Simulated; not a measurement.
RbErO2:
```yaml
crystal:
  lattice:
    - [1.72825, 0.99781, 6.49037]
    - [-1.72825, 0.99781, 6.49037]
    - [0.00000, -1.99561, 6.49037]
  atoms:
    - { symbol: O, position: [0.22492, 0.22492, 0.22492], spin: 0.0 }
    - { symbol: O, position: [0.77508, 0.77508, 0.77508], spin: 0.0 }
    - { symbol: Er, position: [0.50000, 0.50000, 0.50000], spin: 2.9 }
    - { symbol: Rb, position: [0.00000, 0.00000, 0.00000] }
```

Relaxed with r²SCAN. Special points in fractions of this cell's reciprocal vectors: Γ (0.000, 0.000, 0.000); T (0.500, 0.500, 0.500); H2 (0.818, 0.182, 0.500); H0 (0.500, -0.182, 0.182); L (0.500, 0.000, 0.000); S0 (0.341, -0.341, 0.000); S2 (0.659, 0.000, 0.341); F (0.500, 0.000, 0.500).

List the band energies nearest the valence-band maximum at these points for r²SCAN (plane waves, PAW).

In eV from the valence-band maximum; about four levels below and three above (degenerate sets whole), none deeper than 8.9 eV; points with the same levels are listed once.

```tsv
k	below	above
Γ ↑	-2.02 -0.71 -0.39 -0.39	3.60 5.21 6.07 6.07
T ↑	-2.02 -1.30 -0.45 -0.45	4.28 5.44 6.26 6.26
H2 ↑	-1.88 -1.66 -1.63 -1.20	4.97 6.34 6.84
L ↑	-2.03 -1.74 -1.27 -0.91	4.43 4.69 6.90
S0 ↑	-1.89 -1.66 -1.65 -1.17	5.01 6.45 6.65
F ↑	-2.14 -2.13 -1.70 -0.85 -0.80	3.28 6.02 6.74
Γ ↓	-0.90 -0.79 0.00 0.00	2.86 2.86 3.17
T ↓	-0.95 -0.79 -0.04 -0.04	2.85 2.85 3.05
H2 ↓	-0.95 -0.94 -0.85 -0.77	2.84 2.86 2.95
L ↓	-0.98 -0.95 -0.89 -0.31	2.81 2.82 2.98
S0 ↓	-0.95 -0.94 -0.85 -0.77	2.85 2.86 2.95
F ↓	-0.97 -0.95 -0.83 -0.26	2.82 2.82 3.06
```

Space group R-3m. The workflow started from an entry of the Crystallography Open Database (COD). Whether it is the stable phase at ambient conditions was not checked. The cell was relaxed with r²SCAN under the symmetry of its start; its stability against distortions is not shown here. Spin order of the final state: ferromagnetic, the only order run, not a proven ground state. The cell computed holds one magnetic atom, so no antiferromagnetic order was within reach. Caveat: open 4f shells can settle in a state that is not the lowest. Other orbital occupations within this spin state were not tried. No Hubbard U is applied. Scalar-relativistic: spin–orbit coupling is off unless named, which matters more the heavier the elements.

Potentials: the later of the program's two PAW sets.
